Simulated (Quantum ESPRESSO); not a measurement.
```xyz
4
Lattice="4.2437 0.0000 0.0000 -2.1218 3.6752 0.0000 0.0000 0.0000 6.9884" Properties=species:S:1:pos:R:3 pbc="T T T"
Cu     2.1219     1.2251     6.0986
Cu     0.0000     2.4501     2.6044
I      2.1219     1.2251     3.5104
I      0.0000     2.4501     0.0162
```

The geometry is that of Materials Project entry mp-569346, symmetrised and not relaxed again.

Task: What does PBE (Quantum ESPRESSO, PseudoDojo norm-conserving, 92 Ry, no spin-orbit coupling) give for the electronic structure near the Fermi level?

Result: The PBE gap is direct, 1.19 eV at Γ. Without spin-orbit coupling, band edges of such heavy elements can be off by tenths of an eV. The filled Cu 3d shell has no Hubbard U; semilocal functionals place it too high.

This is not the ordinary phase of the substance.
